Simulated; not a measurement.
Alloying ZrSi2 with Ti

Theory: DFT PBE, scalar-relativistic, plane waves, PAW. Run with 420 eV cutoff, 8×8×6 k-mesh, Gaussian smearing of 0.10 eV, no spin polarisation.

Starting point, cell and atoms relaxed:

```
CELL_PARAMETERS angstrom
-3.69985 0.00008 3.68251
-3.69985 0.00008 -3.68251
-1.84977 -7.39652 0.00000
ATOMIC_POSITIONS crystal
Zr 0.42764 0.67764 0.78934
Zr 0.92764 0.17764 0.78934
Zr 0.57236 0.32236 0.21066
Zr 0.07236 0.82236 0.21066
Si 0.59845 0.84845 0.10620
Si 0.09845 0.34845 0.10620
Si 0.40155 0.15155 0.89380
Si 0.90155 0.65155 0.89380
Si 0.74994 0.99994 0.50029
Si 0.24994 0.49994 0.50029
Si 0.25006 0.00006 0.49971
Si 0.75006 0.50006 0.49971
```

Ti takes some of the 4 Zr sites (atoms counted from 1 in the order above); cell and atoms are relaxed within the symmetry of each ordered start. The mixing energy is per mixed site over the two end members in this structure and cell, which needn't be the stable phases, so a gain doesn't show that the mixture is stable. These are small ordered cells, not random alloys.

End members: ZrSi2 at 16.80 Å³/atom and TiSi2 at 14.35 Å³/atom.

Do Zr and Ti mix with a gain or a cost in energy here?

With a cost in all cells computed: 52.9 meV/site at x = 0.250 (sites 4), 25.3 meV/site at x = 0.500 (sites 3 4), 97.3 meV/site at x = 0.500 (sites 2 3), 57.2 meV/site at x = 0.750 (sites 1 2 3).

How well does Vegard's rule hold for the volume?

The excess over the straight line is +0.31 % at x = 0.250, +0.12 % at x = 0.500, +0.64 % at x = 0.500, +0.40 % at x = 0.750.

Cost: 6 runs of about 49 core-minutes in all, on AMD EPYC 7R43 (Zen 3) (shared hosts).